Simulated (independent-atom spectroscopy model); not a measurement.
# Electron-excited X-ray lines of Cs₃ZnH₅

Material: Cs₃ZnH₅, density 3.751 g/cm³ (from a DFT-relaxed cell). Line intensities are computed for a thin foil, without absorption or detector efficiency. Only a fixed set of main lines is modelled (Kα, Kβ; from Sc Lℓ, Lη, Lα, Lβ1-4,6,15, Lγ1-3; from Gd Mα and Mβ, which are rough), and Siegbahn partners within 80 eV are merged at their weighted mean. Lines under 0.5 % are left out.

Input settings:

```yaml
task: "edx"
elements: ["Cs", "Zn", "H"]
counts: [3, 1, 5]
density: 3.751   # g/cm^3
beam_energy: 80.0   # keV
range_end: 10   # keV
```

Conditions: 80 keV beam, spectrum up to 10 keV.

```csv
energy (keV),assignment,relative intensity
0.884,Zn Lℓ,2.2
0.907,Zn Lη,0.80
1.012,"Zn Lα1,2",39.9
1.035,Zn Lβ1,15.5
1.107,"Zn Lβ3,4",2.1
3.795,Cs Lℓ,3.8
4.142,Cs Lη,1.2
4.285,"Cs Lα1,2",100.0
4.620,Cs Lβ1,44.3
4.690,"Cs Lβ3,4",17.5
4.781,Cs Lβ6,0.85
4.935,"Cs Lβ2,15",15.2
5.281,Cs Lγ1,6.9
5.549,"Cs Lγ2,3",3.9
8.631,"Zn Kα1,2",30.1
9.572,"Zn Kβ1,3",4.1
```

Task: How do the shares of the listed intensity compare with the atomic fractions?

Result: Cs: 67.2 % of the intensity, 33.3 % of the atoms; Zn: 32.8 % of the intensity, 11.1 % of the atoms. Ionisation cross sections and fluorescence yields differ from line to line. No peak is listed for H (not excited, outside the range or under the cut).
